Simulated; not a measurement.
**Run, FeI2**

The input, for the program (plane waves, PAW):

```yaml
crystal:
  lattice:
    - [4.148948, 0.0, 0.0]
    - [-2.074474, 3.5931, 0.0]
    - [0.0, 0.0, 6.844655]
  atoms:
    - { symbol: Fe, position: [0.0, 0.0, 0.0] }
    - { symbol: I, position: [0.33333, 0.66667, 0.25] }
    - { symbol: I, position: [0.66667, 0.33333, 0.75] }
  symmetry: { tolerance: 0.0003 }
kpoints:
  mp_grid: { grid: [9, 9, 5], shift: [0, 0, 0] }
  band_path:
    path:
      - [0.0, 0.0, 0.0]
      - [0.5, 0.0, 0.0]
      - [0.33333333, 0.33333333, 0.0]
      - [0.0, 0.0, 0.0]
      - [0.0, 0.0, 0.5]
      - [0.5, 0.0, 0.5]
      - [0.33333333, 0.33333333, 0.5]
      - [0.0, 0.0, 0.5]
      - [0.5, 0.0, 0.5]
      - [0.5, 0.0, 0.0]
      - [0.33333333, 0.33333333, 0.5]
    npoints: 6
magnetization:
  spin_polarized: false
scf:
  occupations: { method: fermi_dirac }
  lower_state_search: "off"
  max_iter: 200
hamiltonian:
  pseudopotentials: { kind: paw }
  xc: r2scan
basis:
  ecutwfc: 500
  fft_grid_basis: typed
output:
  forces: true
  stress: true
  eigenvalues: true
  bader: true
  populations: true
  elf: true
  write_potential: true
  volumetric_format: npy
  dos:
    e_range: [-12, 8]
    de: 0.05
    projected: { site_lists: { Fe: [Fe], I: [I] } }
checkpoint:
  read: saved_state
```

The saved state is an earlier solution for the same cell, perhaps on another mesh. 

Excerpt of what it printed:

```
SCF iter   1: F=-19540.8204 eV  Δρ=6.80e-3  dr2=3.74e-3  dr2_τ=6.62e-3
SCF iter   2: F=-19540.8249 eV  Δρ=3.69e-3  dr2=1.39e-3  dr2_τ=3.13e-3
SCF iter   3: F=-19540.8241 eV  Δρ=1.86e-3  dr2=2.23e-3  dr2_τ=4.61e-4
SCF iter   4: F=-19540.8260 eV  Δρ=1.42e-4  dr2=1.96e-5  dr2_τ=3.55e-6
SCF iter   5: F=-19540.8260 eV  Δρ=7.63e-5  dr2=6.86e-6  dr2_τ=1.33e-7
SCF iter   6: F=-19540.8260 eV  Δρ=2.42e-5  dr2=7.16e-7  dr2_τ=3.21e-8
SCF iter   7: F=-19540.8260 eV  Δρ=5.73e-6  dr2=2.60e-8  dr2_τ=1.71e-9
Free energy (F): -19540.8260 eV
Harris-Foulkes:  -19540.8260 eV  (|F-HF|=2.34e-8)
Internal energy: -19540.8224 eV  (E = F + TS)
E sigma→0 (E₀):  -19540.8242 eV
Entropy (-TS):   -0.0036 eV (-1.208 meV/atom)
Fermi energy:    6.5673 eV
--- Forces (eV/Å), atoms counted from 1 ---
  atom   1  Fe     0.0000     0.0000     0.0000
  atom   2  I      0.0000     0.0000    -1.7375
  atom   3  I      0.0000     0.0000     1.7375
--- Stress (GPa, compression-positive) ---
       -7.2418       0.0000       0.0000
        0.0000      -7.2418       0.0000
        0.0000       0.0000      -8.4873
  P = ⅓ Tr σ = -7.6570 GPa (-76.570 kbar)
--- Löwdin populations: 3 sites ---
  site symbol       q [e]
     0     Fe     15.3627
     1      I     17.2391
     2      I     17.2391
  spilling = 0.0032 (of n_electrons = 50.0000)
--- Bader charges: 3 sites ---
  site symbol  charge [e]  shift [e]
     0     Fe      0.8119     0.0073
     1      I     -0.4060     0.0036
     2      I     -0.4060     0.0036
```

Absolute energies hang on the potentials; compare differences alone.

Origin: a known structure type with other elements, at an estimated volume, so it need not be a known compound. Caveats: no spin polarisation, so a magnetic state may lie lower; atoms or cell far from equilibrium.

The run behind this (3 atoms in its input) took 59 s of wall time on one thread (processor not recorded). The program was a development build.
